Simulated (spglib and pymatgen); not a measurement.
```cif
data_Li9
_chemical_formula_sum 'Li9'
_space_group_name_H-M_alt 'R-3m :H'
_space_group_IT_number 166
_space_group_name_Hall '-R 3 2"'
_cell_length_a 3.07867
_cell_length_b 3.07867
_cell_length_c 22.36943
_cell_angle_alpha 90.000
_cell_angle_beta 90.000
_cell_angle_gamma 120.000
loop_
_atom_site_label
_atom_site_type_symbol
_atom_site_symmetry_multiplicity
_atom_site_Wyckoff_symbol
_atom_site_fract_x
_atom_site_fract_y
_atom_site_fract_z
_atom_site_occupancy
Li1 Li 6 c 0.00000 0.00000 0.22297 1
Li2 Li 3 a 0.00000 0.00000 0.00000 1
```

Compute the powder pattern for Cu Kα radiation (λ = 1.54184 Å).

Simulated powder pattern, Cu Kα, λ = 1.54184 Å (kinematic, ideal powder, no thermal factors, no anomalous dispersion; the 30 strongest lines at most, above 1 %, up to 2θ = 90°):

| 2θ (°) | I/Imax (%) | hkl |
|---|---|---|
| 33.86 | 36 | (1 0 -1 1) |
| 34.58 | 15 | (0 1 -1 2) |
| 36.14 | 50 | (0009) |
| 37.37 | 100 | (1 0 -1 4) |
| 39.34 | 83 | (0 1 -1 5) |
| 44.24 | 7.0 | (1 0 -1 7) |
| 47.10 | 16 | (0 1 -1 8) |
| 53.47 | 8.5 | (1 0 -1 10) |
| 56.95 | 3.7 | (0 1 -1 11) |
| 60.11 | 34 | (1 1 -2 0) |
| 64.45 | 20 | (1 0 -1 13) |
| 68.46 | 15 | (0 1 -1 14) |
| 70.80 | 3.9 | (0 2 -2 1) |
| 71.24 | 1.7 | (2 0 -2 2) |
| 72.18 | 37 | (1 1 -2 9) |
| 72.95 | 13 | (0 2 -2 4) |
| 74.23 | 12 | (2 0 -2 5) |
| 76.68 | 5.1 | (0 0 0 18) |
| 77.02 | 1.1 | (1 0 -1 16) |
| 77.60 | 1.2 | (0 2 -2 7) |
| 79.68 | 3.1 | (2 0 -2 8) |
| 81.59 | 3.2 | (0 1 -1 17) |
| 84.63 | 2.0 | (0 2 -2 10) |

Structure: Materials Project mp-1018134, relaxed with DFT. Worked out with spglib and pymatgen to 0.01 Å.
